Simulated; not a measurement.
## Formation energy of AcTl3 in the BiF3-type structure

The computed numbers are results of PBEsol, scalar-relativistic (no spin polarisation) in a plane-wave PAW code at 600 eV, 8×8×8 k-mesh, Gaussian smearing of 0.05 eV; PAW files: the program's generated set soft_2.

The structure was built from a prototype; whether the compound forms in it isn't claimed.

The structure is cubic, space group Fm-3m (No. 225). Conventional cell: a = 7.844 Å, b = 7.844 Å, c = 7.844 Å, α = 90.00°, β = 90.00°, γ = 90.00°. Around Ac (site symmetry m-3m) lie 8 Tl at 3.40 Å. Tl (site symmetry m-3m) is surrounded by 8 Tl at 3.40 Å. Tl (site symmetry -43m) has 4 Ac at 3.40 Å and 4 Tl at 3.40 Å as nearest neighbours. (Shells end 15 % past the nearest neighbour.)

The elements were computed in their standard states with the same datasets, cutoff and functional (metals past bismuth relaxed, though not below 94.5 % of their measured volumes, the rest of the way estimated from pressure and bulk modulus). Total energies depend on the potentials used, so only differences within one code and one set of settings carry meaning.

Energy of the relaxed cell (4 atoms, smearing extrapolated to zero): -49746.407 eV. Elements, in eV/atom: Ac -15858.377, Tl -11295.674.

What is the formation energy?

[-49746.407 − (1 × -15858.377 + 3 × -11295.674)] / 4 = -0.25 eV/atom, or -24 kJ per mole of atoms.

The value is for 0 K, without zero-point energy. A negative value shows stability against the elements alone, not against other compounds or structures.

The equation of state has an unusual shape (B0′ outside 2.8 to 7.5), so B0 is less sure. No spin–orbit coupling, a notable omission for heavy elements.

Time and hardware: 5 of the runs behind this (PBEsol single point; inputs of 4 atoms) needed 3.8 to 17 s of wall time each (median 4 s), on 4 threads (processor not recorded). The program was a development build.
